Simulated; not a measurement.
LiF (rock salt, Fm-3m) at seven volumes, DFT-LDA with PAW potentials, scaled uniformly. One row is withheld.

| V (Å³/atom) | P (GPa) | gap on the k-mesh (eV) |
|---|---|---|
| 6.787 | 10.00 | 10.72 |
| 7.010 | 6.11 | 10.36 |
| 7.234 | 2.80 | 10.02 |
| 7.458 | -0.02 | 9.71 |
| 7.682 | -2.43 | 9.41 |
| 7.905 | -4.49 | 9.14 |
| 8.129 | ? | ? |

**Question.** Fit the shown pressures and predict the withheld one.

**Answer.** P = (3/2)B₀(x^(7/2) − x^(5/2))[1 + (3/4)(B′ − 4)(x − 1)] with x = (V₀/V)^(2/3). Least squares on the six rows gives V₀ = 7.456 Å³/atom, B₀ = 86.9 GPa, B′ = 4.29. At V = 8.129, x = 0.9440 and P = -6.24 GPa. The run itself gave -6.25 GPa.

**Question.** Do the same for the gap.

**Answer.** A parabola in y = ln(V/V₀) gives E_g = 9.71 + (-10.1)y + (7)y² eV; at y = 0.0864 that is 8.88 eV. The run gave 8.88 eV.

The LDA relaxation kept the symmetry of its start; phonons on a q-mesh show no instability.

Potentials: the earlier of the program's two PAW sets. The files were generated under PBE; for other functionals the program regenerates the frozen cores, and for LDA and PBEsol the local potential too.
